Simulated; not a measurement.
A memory or back-end transistor wants light electrons for drive current and a wide gap for a vanishing off-current.

The reference row is SnO2. Temperature 350 K, k_BT = 0.03016 eV; N_c and N_v are scaled from 300 K as T^1.5.

Computed with a plane-wave PAW program. gap: HSE06, on its own or a semilocal cell; electron mass: PBEsol, conductivity mass at 300 K from full bands, harmonic mean over directions; N_c, N_v: PBEsol, full bands at 300 K; conduction minimum: r²SCAN, band path. The D4 dispersion term is added in values of the rows MoS2. Cells of the HSE06 gaps: the r²SCAN+D4 cell for MoS2; the r²SCAN cell for Ba2CaMoO6 (Fm-3m, cF40), SnO2; the PBE+D3(BJ) cell for MoSe2. Band-transport values of MoS2, MoSe2: cell and atoms relaxed with PBEsol+d3bj. Band-transport values of Ba2CaMoO6 (Fm-3m, cF40), SnO2: cell and atoms relaxed with PBEsol.

Runs started from generated or typed cells of the structure named: MoS2 (for some of its values); SnO2 (for some of its values). Whether these are the forms stable at ambient conditions was not checked: Ba2CaMoO6 (Fm-3m, cF40). Spin–orbit coupling is left out unless named; it moves the gap of MoS2, Ba2CaMoO6 (Fm-3m, cF40), MoSe2, SnO2 by under 0.05 eV.

Definitions used: v = √(2k_BT/πm) = 3.346×10⁷ cm/s × √(k_BT/m), k_BT in eV and m in mₑ; log₁₀ n_i = ½ log₁₀(N_c N_v) + 1.5 log₁₀(T/300) − E_g/(2k_BT ln 10); relative velocity = v/v_ref.

| crystal | E_g (eV) | electron mass (mₑ) | N_c (cm⁻³) | N_v (cm⁻³) | conduction minimum | injection velocity (10⁷ cm/s) | log₁₀ n_i (cm⁻³) | velocity (relative) |
|---|---|---|---|---|---|---|---|---|
| MoS2 (R3m) | 1.42 | 0.57 | 6.1e19 | 1.3e19 | off the symmetry points | ___ | ___ | ___ |
| Ba2CaMoO6 (Fm-3m, cF40) | 3.46 | 0.86 | 7.8e19 | 5.4e20 | X ×3 | ___ | ___ | ___ |
| MoSe2 (P6₃/mmc) | 1.21 | 0.47 | 4.9e19 | 2.4e19 | – | ___ | ___ | ___ |
| SnO2 (rutile), reference | 2.84 | 0.19 | 1.9e18 | 4.7e19 | Γ | 1.333 | −1.4 | 1.00 |

Task: What belongs in the gaps?

Result: 
- MoSe2: v = 3.346 × √(0.03016/0.47) = 0.848 × 10⁷ cm/s; log n_i: ½ log₁₀(4.9e19 × 2.4e19) + 1.5 log₁₀(350/300) − 1.21/(2 × 0.03016 × 2.3026) = 10.9; relative velocity: 0.848/1.333 = 0.64.
- Ba2CaMoO6 (Fm-3m, cF40): v = 3.346 × √(0.03016/0.86) = 0.627 × 10⁷ cm/s; log n_i: ½ log₁₀(7.8e19 × 5.4e20) + 1.5 log₁₀(350/300) − 3.46/(2 × 0.03016 × 2.3026) = −4.5; relative velocity: 0.627/1.333 = 0.47.
- MoS2: v = 3.346 × √(0.03016/0.57) = 0.770 × 10⁷ cm/s; log n_i: ½ log₁₀(6.1e19 × 1.3e19) + 1.5 log₁₀(350/300) − 1.42/(2 × 0.03016 × 2.3026) = 9.3; relative velocity: 0.770/1.333 = 0.58.

Ranking by relative velocity, highest first: SnO2 (1.00 ± 0.13), MoSe2 (0.64 ± 0.079) ≈ MoS2 (0.58 ± 0.072), Ba2CaMoO6 (Fm-3m, cF40) (0.47 ± 0.059). The ± follows from allowances picked for this note (electron mass 25 %), carried to first order and added in quadrature, each row's own inputs moving alone; ≈ joins neighbours closer than their two ± added in quadrature. On this figure 0 of 3 candidates do clearly better than the reference.

Where spin–orbit coupling would split a band off the valence top, as in tetrahedral arsenides, selenides and heavier, N_v without it runs high. Real off-currents are set by defects, contacts and tunnelling long before the intrinsic limit. HSE06 gaps come from coarse meshes and special points. Where several phases of a formula are at hand, those over 0.1 eV/atom above the lowest were not drawn (by r²SCAN where it compared them, else by the largest value; a layered or molecular lowest phase counts only with a dispersion term); other phases could lie lower still. Crystals of Pb, Bi, Tl or Hg, those whose gap spin–orbit coupling moves by over 0.3 eV, and those of Te, I or Sb with no such test at hand were not drawn. The rows are a sample and no shortlist: familiar crystals first, some related and some not, whatever their agreement with measurement; tables with many equal figures were not kept. Limits of the draw: gap of 0.5 to 6.5 eV, mass under 1.5 mₑ; for masses, a gap over 0.5 eV at their level and directions within a factor of 2; no unfamiliar magnets, and cubic perovskites only if shown or known to be stable. As a rule kept out of such tables: 4f compounds, open-shell compounds run without a Hubbard term, cells found unstable in the tests at hand, cells close to a higher symmetry, and runs set to a pressure or over 12 % in volume from the crystal's fullest run. A dash marks a value that is not given here.
